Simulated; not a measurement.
NbGe2P4:
```yaml
crystal:
  lattice:
    - [3.62018, 0.00000, 0.00000]
    - [-1.81009, 3.13517, 0.00000]
    - [0.00000, 0.00000, 46.00000]
  atoms:
    - { symbol: P, position: [0.33333, 0.66667, 0.39495] }
    - { symbol: Ge, position: [0.66667, 0.33333, 0.41803] }
    - { symbol: P, position: [0.66667, 0.33333, 0.46877] }
    - { symbol: Nb, position: [0.00000, 0.00000, 0.50000] }
    - { symbol: P, position: [0.66667, 0.33333, 0.53123] }
    - { symbol: Ge, position: [0.66667, 0.33333, 0.58197] }
    - { symbol: P, position: [0.33333, 0.66667, 0.60505] }
```
The layer is periodic in x and y and isolated along z.

Relaxed with PBE.

All from DFT-PBE with PAW potentials, unless another level is named. Give the dynamical stability at Γ.

no clearly imaginary mode.

And the highest zone-centre frequency?

12.58 THz.

Space group P-6m2 (MA2Z4 (prismatic core, outer Z over the empty site)-type). The layer was typed in or built on a layer type; whether it exists free-standing was not checked. Symmetry was held in the PBE relaxation. The workflow began spin-polarised and lost its moments. The cell computed holds one magnetic atom, so no antiferromagnetic order was within reach. As this level gives no gap, phonon frequencies hold no LO–TO term and depend on the k-mesh and smearing (Fermi–Dirac, 0.1 eV here).

Potentials: the later of the program's two PAW sets.
